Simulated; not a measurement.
Ag:
```yaml
crystal:
  lattice:
    - [2.74680, 0.00000, 0.00000]
    - [-1.37340, 2.37880, 0.00000]
    - [0.00000, 0.00000, 26.00000]
  atoms:
    - { symbol: Ag, position: [0.00000, 0.00000, 0.50000] }
```
Free-standing layer in the xy plane with vacuum along z and no interaction between images.

Relaxed with r²SCAN+D4.

Problem. Tabulate the total density of states from the unnamed program at the r²SCAN+D4 level (PAW).

Solution. States/eV per cell of 1 atom, means over 0.25 eV bins, energy of the bin centre from the Fermi level.

| E (eV) | total |
|---|---|
| -6.60 | 0.00 |
| -6.35 | 0.15 |
| -6.10 | 1.31 |
| -5.85 | 1.69 |
| -5.60 | 2.10 |
| -5.35 | 1.46 |
| -5.10 | 1.51 |
| -4.85 | 3.70 |
| -4.60 | 3.94 |
| -4.35 | 2.21 |
| -4.10 | 2.94 |
| -3.85 | 3.05 |
| -3.60 | 4.61 |
| -3.35 | 7.08 |
| -3.10 | 3.52 |
| -2.85 | 1.16 |
| -2.60 | 0.93 |
| -2.35 | 0.58 |
| -2.10 | 0.25 |
| -1.85 | 0.24 |
| -1.60 | 0.23 |
| -1.35 | 0.23 |
| -1.10 | 0.22 |
| -0.85 | 0.22 |
| -0.60 | 0.22 |
| -0.35 | 0.22 |
| -0.10 | 0.22 |
| 0.15 | 0.22 |
| 0.40 | 0.22 |
| 0.65 | 0.22 |
| 0.90 | 0.29 |
| 1.15 | 0.39 |
| 1.40 | 0.41 |
| 1.65 | 0.43 |
| 1.90 | 0.46 |
| 2.15 | 0.53 |
| 2.40 | 0.46 |
| 2.65 | 0.43 |
| 2.90 | 0.40 |
| 3.15 | 0.39 |
| 3.40 | 0.38 |
| 3.65 | 0.37 |
| 3.90 | 0.36 |
| 4.15 | 0.35 |
| 4.40 | 0.41 |

Space group P6/mmm (flat triangular-type). The layer was typed in or built on a layer type; whether it exists free-standing was not checked. It is flat by the symmetry kept. The cell was relaxed with r²SCAN+D4 under the symmetry of its start; its stability against distortions is not shown here. No spin polarisation was allowed. The pairwise dispersion correction was not fitted to metals. Scalar-relativistic: spin–orbit coupling is off unless named, which matters more the heavier the elements.

Potentials: the later of the program's two PAW sets.
